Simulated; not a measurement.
NaF:
```yaml
crystal:
  lattice:
    - [3.86838, 0.00000, 0.00000]
    - [-1.93419, 3.35012, 0.00000]
    - [0.00000, 0.00000, 4.55243]
  atoms:
    - { symbol: Na, position: [0.33333, 0.66667, 0.75000] }
    - { symbol: F, position: [0.66667, 0.33333, 0.75000] }
    - { symbol: Na, position: [0.66667, 0.33333, 0.25000] }
    - { symbol: F, position: [0.33333, 0.66667, 0.25000] }
```

Relaxed with r²SCAN.

Give charges and volumes of the independent atoms from Bader basins, r²SCAN (plane waves, PAW).



```json
[
 {"atom": "Na1", "Bader charge (e)": "+0.89", "Bader volume (Å³)": "8.6"},
 {"atom": "F2", "Bader charge (e)": "-0.89", "Bader volume (Å³)": "19.7"}
]
```

The volumes of the four basins add up to less than the cell's 59.0 Å³: part of the cell is assigned to no atom.

Space group P6_3/mmc. The start of the workflow was typed in or built on a structure type; neither database checked (COD, Materials Project) lists it. It is not the phase usual at ambient conditions (space group No. 225). The r²SCAN relaxation kept the symmetry of its start; whether a distortion lowers the energy is not shown.

Potentials: the later of the program's two PAW sets.
